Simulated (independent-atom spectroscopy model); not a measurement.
## Electron backscattering and penetration of NbAlCr

Material: NbAlCr, density 6.362 g/cm³ (from a DFT-relaxed cell). Monte Carlo simulation with 6000 electron tracks, free-atom Dirac elastic cross sections and the Joy-Luo stopping power; no straggling, secondaries or channelling.

Beam tilt 30° from the normal.

```csv
beam (keV),backscatter coefficient,mean exit energy / beam energy,depth holding 99 % of tracks (nm),median deposition depth (nm),radius holding 90 % of exits (nm)
3,0.34,0.69,68,20,39
30,0.36,0.71,2800,820,1700
50,0.36,0.71,6500,1900,3900
```

Run: 2.8 s of CPU time on 1 thread of Intel(R) Xeon(R) Processor @ 2.60GHz (shared host), peak memory 0.87 GiB.
